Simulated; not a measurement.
Name crystals whose computed values (the unnamed program at the PBEsol level (PAW)) fall in these windows: highest Γ mode, no LO–TO term (cm⁻¹) 510 to 640; B₀ by P(V) fit (GPa) 100 to 120.



```csv
crystal,"highest Γ mode, no LO–TO term (cm⁻¹)",B₀ by P(V) fit (GPa)
"Ga2PN, P3m1 (Ga on 1a, Ga on 1c, P on 1a, N on 1c)",564,111
"FeBiO3, R-3 (Bi on 6c, Fe on 3a, Fe on 3b, O on 18f)",567,110
"ZnCdO2, P3m1 (Zn on 1a, Cd on 1c, O on 1c, O on 1a)",533,115
"MgO, P4_2/mnm (Mg on 4g, O on 4f)",603,104
"BeS, P6_422 (Be on 3c, S on 3d)",633,105
```
Others may fit too.

Spin orders computed, not proven ground states: FeBiO3, R-3 (Bi on 6c, Fe on 3a, Fe on 3b, O on 18f) antiferromagnetic. Typed or built starts, not in the databases checked: Ga2PN, P3m1 (Ga on 1a, Ga on 1c, P on 1a, N on 1c); FeBiO3, R-3 (Bi on 6c, Fe on 3a, Fe on 3b, O on 18f); MgO, P4_2/mnm (Mg on 4g, O on 4f); BeS, P6_422 (Be on 3c, S on 3d). Not the usual ambient phase: FeBiO3, R-3 (Bi on 6c, Fe on 3a, Fe on 3b, O on 18f); MgO, P4_2/mnm (Mg on 4g, O on 4f); BeS, P6_422 (Be on 3c, S on 3d). Standing as an ambient phase not checked: ZnCdO2, P3m1 (Zn on 1a, Cd on 1c, O on 1c, O on 1a). All cells were relaxed under the symmetry of their starts (and spin orders); stability against distortions was not tested throughout. Cells of antiferromagnets are given as chemical subcells. No Hubbard U is applied. Spin–orbit coupling is left out wherever it is not named.

Potentials: the later of the program's two PAW sets.
